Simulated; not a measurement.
NbCuN$_{2}$:
```cif
data_Cu3N6Nb3
_chemical_formula_sum 'Nb3 Cu3 N6'
_space_group_name_H-M_alt 'R-3m :H'
_space_group_IT_number 166
_space_group_name_Hall '-R 3 2"'
_cell_length_a 3.14469
_cell_length_b 3.14469
_cell_length_c 17.34999
_cell_angle_alpha 90.000
_cell_angle_beta 90.000
_cell_angle_gamma 120.000
loop_
_atom_site_label
_atom_site_type_symbol
_atom_site_symmetry_multiplicity
_atom_site_Wyckoff_symbol
_atom_site_fract_x
_atom_site_fract_y
_atom_site_fract_z
_atom_site_occupancy
Nb1 Nb 3 b 0.00000 0.00000 0.50000 1
Cu1 Cu 3 a 0.00000 0.00000 0.00000 1
N1 N 6 c 0.00000 0.00000 0.10576 1
```
(The calculation used a cell of 4 atoms; values per cell refer to that cell.)

Relaxed at zero pressure with plane-wave PAW r²SCAN.

Q: The volume is raised by 3 % and shape and atoms relax at that volume. What pressure results, and how do the axes share the change?

A: -5.8 GPa; a 1.2 %, b 1.2 %, c 0.7 %; the energy rises by 7 meV/atom.

Q: The gap sampled on the k-mesh is 0.46 eV before. And after?

A: 0.50 eV.

Q: Give the new structure.

A: 
Space group R-3m, hexagonal axes (No. 166); a = 3.181 Å, b = 3.181 Å, c = 17.466 Å, α = 90.00°, β = 90.00°, γ = 120.00°

```
atom  site  symmetry       x       y       z
----  ----  --------  ------  ------  ------
Nb      3b       -3m  0.0000  0.0000  0.5000
Cu      3a       -3m  0.0000  0.0000  0.0000
N       6c        3m  0.0000  0.0000  0.1062
```

The phase is kept; no other phase was compared at this pressure.

The start of the workflow was typed in or built on a structure type; neither database checked (COD, Materials Project) lists it. Its standing as an ambient phase is unchecked. The r²SCAN relaxation kept the symmetry of its start; its stability against distortions is not shown here. The workflow began spin-polarised and lost its moments. Scalar-relativistic: spin–orbit coupling is off unless named, which matters more the heavier the elements.

Potentials: the later of the program's two PAW sets.
